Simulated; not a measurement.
Input and command of a plane-wave DFT calculation:

```yaml
crystal:
  lattice:
    - [-2.1643882283, 2.1643882283, 5.885942929]
    - [2.1643882283, -2.1643882283, 5.885942929]
    - [2.1643882283, 2.1643882283, -5.885942929]
  atoms:
    - { symbol: "Y", position: [0.0, 0.0, 0.0] }
    - { symbol: Pb, position: [0.3791660624, 0.3791660624, 0.0] }
    - { symbol: Pb, position: [0.6208339376, 0.6208339376, 0.0] }
    - { symbol: Ir, position: [0.75, 0.25, 0.5] }
    - { symbol: Ir, position: [0.25, 0.75, 0.5] }
basis:
  ecutwfc: 420
kpoints:
  mp_grid: { grid: [12, 12, 12] }
hamiltonian:
  xc: pbesol
scf:
  occupations: { method: gaussian, width: 0.1 }
output:
  forces: true
  stress: true
  eigenvalues: true
relax:
  adjacent_minimum: "off"
  f_tol: 0.01
  max_steps: 60
  cell: { stress_tol: 0.1 }
```

```bash
dft run input.yaml --threads 1 --pin off --max-ram 2560MiB --backend cpu --events-out ev --progress --plain --runs-dir out
```

Processor: Arm Neoverse V1, 1 thread, on a host shared with other jobs.

Question: How long does it run, and how much memory does it take?

Answer: About 4.2 min on 1 thread of Arm Neoverse V1 (shared host), peak memory 0.79 GiB. It solves 44 bands at 163 k points (the mesh reduced by symmetry) with about 2123 plane waves (on the last cell), in 31 SCF iterations over 5 ionic steps.
